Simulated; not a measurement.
MoSe2:
```
MoSe2
1.0
    3.30732     0.00000     0.00000
   -1.65366     2.86422     0.00000
    0.00000     0.00000    13.16509
Mo Se
2 4
Direct
  0.66667   0.33333   0.75000
  0.33333   0.66667   0.25000
  0.33333   0.66667   0.87570
  0.66667   0.33333   0.12430
  0.66667   0.33333   0.37570
  0.33333   0.66667   0.62430
```

x, y and z are the axes in which the lattice vectors are written.

**Question.** Give the high-frequency dielectric tensor and the Born effective charge tensors of the independent atoms from DFPT, r²SCAN+D4 (plane waves, PAW).

**Answer.** 
ε∞:
```
15.9  0.00  0.00
0.00  15.9  0.00
0.00  0.00  6.54
```
Z* of atom 1 (Mo), rows: field, columns: displacement, in e:
```
-1.62   0.00   0.00
 0.00  -1.62   0.00
 0.00   0.00  -0.76
```
Z* of atom 3 (Se), rows: field, columns: displacement, in e:
```
0.81  0.00  0.00
0.00  0.81  0.00
0.00  0.00  0.38
```

Static charges for comparison (Bader): Mo1 +1.06, Se3 -0.53 e. Born charges measure polarisation by displacement and can exceed these by far.

Space group P6_3/mmc. The cell was relaxed with r²SCAN+D4 under the symmetry of its start. The run is not spin-polarised. Spin–orbit coupling is left out wherever it is not named.

Potentials: the earlier of the program's two PAW sets. The files were generated under PBE; for other functionals the program regenerates the frozen cores, and for LDA and PBEsol the local potential too.
